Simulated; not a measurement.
CuCl (wurtzite, space group No. 186) at seven volumes, plane-wave PAW PBE, shape and atoms relaxed at each. One row is withheld.

```
V (Å³/atom)  P (GPa)  gap on the k-mesh (eV)
-----------  -------  ----------------------
18.159          5.67                    0.77
18.758          3.46                    0.69
19.357             ?                       ?
19.955          0.00                    0.56
20.554         -1.32                    0.51
21.153         -2.42                    0.46
21.751         -3.33                    0.42
```

Problem. Fit the shown pressures and predict the withheld one.

Solution. P = (3/2)B₀(x^(7/2) − x^(5/2))[1 + (3/4)(B′ − 4)(x − 1)] with x = (V₀/V)^(2/3). Least squares on the six rows gives V₀ = 19.956 Å³/atom, B₀ = 47.8 GPa, B′ = 4.87. At V = 19.357, x = 1.0205 and P = 1.57 GPa. The run itself gave 1.58 GPa.

Problem. Do the same for the gap.

Solution. A parabola in y = ln(V/V₀) gives E_g = 0.56 + (-1.9)y + (3)y² eV; at y = -0.0305 that is 0.62 eV. The run gave 0.62 eV.

Space group P6_3mc (wurtzite). The workflow started from an entry of the Crystallography Open Database (COD), which files this formula under 2 space groups. It is not the phase usual at ambient conditions (space group No. 216). The PBE relaxation kept the symmetry of its start; whether a distortion lowers the energy is not shown. No spin polarisation was allowed.

Potentials: the later of the program's two PAW sets.
